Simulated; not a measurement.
## Computed properties of Pr$_{3}$In

Pr3In:
```yaml
crystal:
  lattice:
    - [5.01658, 0.00000, 0.00000]
    - [0.00000, 5.01658, 0.00000]
    - [0.00000, 0.00000, 5.01658]
  atoms:
    - { symbol: Pr, position: [0.00000, 0.50000, 0.50000], spin: 2.9 }
    - { symbol: Pr, position: [0.50000, 0.00000, 0.50000], spin: 2.9 }
    - { symbol: Pr, position: [0.50000, 0.50000, 0.00000], spin: 2.9 }
    - { symbol: In, position: [0.00000, 0.00000, 0.00000], spin: -0.4 }
```

Space group Pm-3m (No. 221), Cu3Au type; conventional cell a = 5.0166 Å, b = 5.0166 Å, c = 5.0166 Å, α = 90.00°, β = 90.00°, γ = 90.00°.

Method: DFT-r²SCAN with PAW potentials. The cell and atoms are relaxed at this level. Other levels are named where they apply.

**Cell and energy**

* **Volume per atom**: 31.56 Å³
* **Density**: 7.07 g/cm³

**Electronic structure**

- Electronic character = metallic (no gap)
- Density of states at the Fermi level = 0.69 states/eV per atom (mean over ±0.08 eV)

**Magnetism**

Magnetic order: ferromagnetic
Net moment: 2.11 μB per atom

**Charges**

* **Bader charges**: Pr +0.62, In -1.85 e

The workflow started from an entry of the Crystallography Open Database (COD). Whether it is the stable phase at ambient conditions was not checked. Symmetry was held in the r²SCAN relaxation; its stability against distortions is not shown here. Magnetic state: ferromagnetic, the only order run, not a proven ground state. The 4f shell is in the valence, and the state reached may lie above the lowest one. Other orbital occupations within this spin state were not tried. No Hubbard U is applied. Spin–orbit coupling is left out wherever it is not named.

Potentials: the later of the program's two PAW sets.
